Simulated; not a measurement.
**What DFT gives for InAg**

```
CELL_PARAMETERS angstrom
1.70307 2.94980 0.00000
-1.70307 2.94980 0.00000
0.00000 -1.96653 4.14909
ATOMIC_POSITIONS crystal
Ag 0.00000 0.00000 0.00000
In 0.50000 0.50000 0.50000
```

The numbers come from plane-wave PAW DFT: PBE, no spin polarisation, 420 eV, 12×12×12 Γ-centred k points, fermi-dirac occupations (width 0.1 eV). Nothing was relaxed.

Q: How is the charge shared?

A: Bader charges in e: In +0.33, Ag -0.33. In the mean In gives up most and Ag takes most.

Q: Is there a gap?

A: It is a metal, with about 0.87 states/eV a cell as the mean within 0.25 eV of the Fermi level, mostly In p (58 %) and In s (17 %).

Q: Is the cell too large or too small?

A: The pressure is 5.4 GPa (compression positive), so with the atoms held at these fractions the cell would first expand. The principal stresses 3.2, 3.2, 9.8 GPa differ, so its shape would change too.

Q: Is it stable against the elements?

A: 0.08 eV an atom against the elements' usual phases (free molecules for gases, crystals otherwise, with no correction for O₂ or N₂), so at this geometry it isn't bound against them. Relaxing would lower it.

Origin: a known structure type with other elements, at an estimated volume, so it need not be a known compound.

Timing: the run behind this (2 atoms in its input) took 13 s on one thread (processor not recorded). The program was a development build.
